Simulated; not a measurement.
TaGeN$_{4}$Si:
```
CELL_PARAMETERS angstrom
      3.02144     0.00000     0.00000
     -1.51072     2.61664     0.00000
      0.00000     0.00000    41.00000
ATOMIC_POSITIONS crystal
  N  0.66667 0.33333 0.41218
  Si 0.00000 0.00000 0.42367
  N  0.00000 0.00000 0.46646
  Ta 0.33333 0.66667 0.49680
  N  0.00000 0.00000 0.52688
  Ge 0.00000 0.00000 0.57263
  N  0.66667 0.33333 0.58782
```
Free-standing layer in the xy plane with vacuum along z and no interaction between images.

Relaxed with PBE.

Problem. All from DFT-PBE with PAW potentials, unless another level is named. Give the electronic character.

Solution. metallic.

Problem. And the work function?

Solution. 5.71 from the upper, 5.50 eV from the lower vacuum level.

Problem. What about the gap with spin–orbit coupling?

Solution. none.

Space group P3m1 (Janus MA2Z4-type). The layer was typed in or built on a layer type; whether it exists free-standing was not checked. The cell was relaxed with PBE under the symmetry of its start; whether a distortion lowers the energy is not shown. The workflow began spin-polarised and lost its moments. The cell computed holds one magnetic atom, so no antiferromagnetic order was within reach. Spin–orbit coupling is left out wherever it is not named.

Potentials: the later of the program's two PAW sets.
